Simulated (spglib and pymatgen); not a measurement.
Space group Pm-3m (No. 221); a = b = c = 5.4028 Å, α = β = γ = 90.00°

```csv
atom,site,symmetry,x,y,z
Cs,1a,m-3m,0.0000,0.0000,0.0000
Hg,1b,m-3m,0.5000,0.5000,0.5000
Cl,3c,4/mm.m,0.0000,0.5000,0.5000
```

**Question.** With the formal charges Cs +1, Hg +2, Cl -1, give the electrostatic site potentials and the Ewald energy per formula unit.

**Answer.** Ewald energy -32.99 eV per CsHgCl3 (-3183 kJ/mol). Potentials: Cs (1a) -7.18 V, Hg (1b) -16.49 V, Cl (3c) 8.60 V (zero of potential: the cell average). This is the point-charge term alone, without repulsion, polarisation or covalency.

Coordinates from mp-570591 of the Materials Project (computed, not measured). Worked out with spglib and pymatgen to 0.01 Å.
